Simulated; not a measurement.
Relaxed Al (space group P6_3/mmc):

```
CELL_PARAMETERS angstrom
      5.61231     0.00000     0.00000
     -1.40308     2.43020     0.00000
      0.00000     0.00000     9.30467
ATOMIC_POSITIONS crystal
  Al 0.00000 0.00000 0.00000
  Al 0.50000 0.00000 0.00000
  Al 0.00000 0.00000 0.50000
  Al 0.50000 0.00000 0.50000
  Al 0.16667 0.66667 0.25000
  Al 0.66667 0.66667 0.25000
  Al 0.33333 0.33333 0.75000
  Al 0.83333 0.33333 0.75000
```

The atoms move by Q₁u₁ + Q₂u₂, where u₁ and u₂ are phonon patterns at M = (0.5, 0.0, 0.0) with harmonic wavenumbers 329 cm⁻¹ and 174 cm⁻¹; the cell is fixed. (q is in reciprocal vectors of the primitive cell; the cell shown is doubled to hold the pattern.)

| atom | u₁ | u₂ |
|---|---|---|
| Al1 | (0.586, 0.338, -0.394) | (0.078, 0.045, -0.996) |
| Al2 | (-0.586, -0.338, 0.394) | (-0.078, -0.045, 0.996) |
| Al3 | (0.586, 0.338, 0.394) | (0.078, 0.045, 0.996) |
| Al4 | (-0.586, -0.338, -0.394) | (-0.078, -0.045, -0.996) |
| Al5 | (0.866, 0.500, 0.000) | (-0.393, -0.227, 0.000) |
| Al6 | (-0.866, -0.500, 0.000) | (0.393, 0.227, 0.000) |
| Al7 | (-0.866, -0.500, 0.000) | (0.393, 0.227, 0.000) |
| Al8 | (0.866, 0.500, 0.000) | (-0.393, -0.227, 0.000) |

All values below come from LDA (plane waves to 420 eV, PAW, scalar-relativistic). k mesh 15×15×4 (Γ-centred), Fermi-Dirac smearing 0.05 eV. Energies are smeared free energies. Compression counts positive. With partly filled bands, energies and forces of such displacements shift with the k mesh and the smearing. Al was relaxed with its symmetry unable to fall. This structure of Al comes from the Materials Project and wasn't matched to a measured cell, so whether it has been observed is unchecked; the measured ambient cells at hand have space group No. 225. ΔE is measured from the undisplaced structure. Axes are in Å.

ΔE (meV/cell), with Q₁ across and Q₂ down:

```
Q₂ \ Q₁  -0.090  -0.060  -0.030  0.000  0.030  0.060  0.090
-------  ------  ------  ------  -----  -----  -----  -----
-0.090      340     184      90     59     91    187    350
-0.060      306     150      57     26     57    152    312
-0.030      286     130      37      7     37    131    289
0.000       280     124      31      0     31    124    280
0.030       289     131      37      7     37    130    286
0.060       312     152      57     26     57    150    306
0.090       350     187      91     59     90    184    340
```

P (GPa), with Q₁ across and Q₂ down:

| Q₂ \ Q₁ | -0.090 | -0.060 | -0.030 | 0.000 | 0.030 | 0.060 | 0.090 |
|---|---|---|---|---|---|---|---|
| -0.090 | 1.5 | 0.8 | 0.5 | 0.3 | 0.4 | 0.8 | 1.5 |
| -0.060 | 1.3 | 0.7 | 0.3 | 0.2 | 0.3 | 0.7 | 1.3 |
| -0.030 | 1.2 | 0.6 | 0.2 | 0.0 | 0.2 | 0.6 | 1.2 |
| 0.000 | 1.2 | 0.5 | 0.1 | 0.0 | 0.1 | 0.5 | 1.2 |
| 0.030 | 1.2 | 0.6 | 0.2 | 0.0 | 0.2 | 0.6 | 1.2 |
| 0.060 | 1.3 | 0.7 | 0.3 | 0.2 | 0.3 | 0.7 | 1.3 |
| 0.090 | 1.5 | 0.8 | 0.4 | 0.3 | 0.5 | 0.8 | 1.5 |

Read from the data:

| Property | Result |
|---|---|
| Biquadratic coupling, coefficient of Q₁²Q₂² (polynomial fit) | 80 eV/Å⁴: the modes compete |
| Lowest place on the grid | Q₁ = 0.000 Å, Q₂ = 0.000 Å (0 meV/cell) |
| Highest place on the grid, met at several equal points | Q₁ = 0.090 Å, Q₂ = -0.090 Å; Q₁ = -0.090 Å, Q₂ = 0.090 Å (350 meV/cell) |

The 49 points together took about 17 core-minutes (a rough figure).

(A displaced cell: forces are minus the slopes of the energy, force constants its curvatures, and phonons follow from these.)
